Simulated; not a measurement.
A starting guess for SiSe₂:

```
CELL_PARAMETERS angstrom
      0.00000     2.89961     2.89961
      2.89961     0.00000     2.89961
      2.89961     2.89961     0.00000
ATOMIC_POSITIONS crystal
  Si 0.00000 0.00000 0.00000
  Se 0.25000 0.25000 0.25000
  Se 0.75000 0.75000 0.75000
```

Question: What pressure does PBE in a plane-wave PAW code find here?

Answer: 30.1 GPa.

Question: Cell and atoms are relaxed under the start's symmetry. What changes?

Answer: The volume grows by 33.0 % and the energy changes by -387 meV/atom; space group Fm-3m. Structure at the end of this first relaxation, on a coarse k-mesh:
```
CELL_PARAMETERS angstrom
      0.00000     3.18845     3.18845
      3.18845     0.00000     3.18845
      3.18845     3.18845     0.00000
ATOMIC_POSITIONS crystal
  Si 0.00000 0.00000 0.00000
  Se 0.25000 0.25000 0.25000
  Se 0.75000 0.75000 0.75000
```

The cell is a constructed one: a structure type filled with these elements; neither database checked (COD, Materials Project) lists it. COD files the formula under space group No. 72, so this cell is another polymorph or a model. Whether it is the stable phase at ambient conditions was not checked. The cell was relaxed with PBE under the symmetry of its start; its stability against distortions is not shown here.

Potentials: the later of the program's two PAW sets.
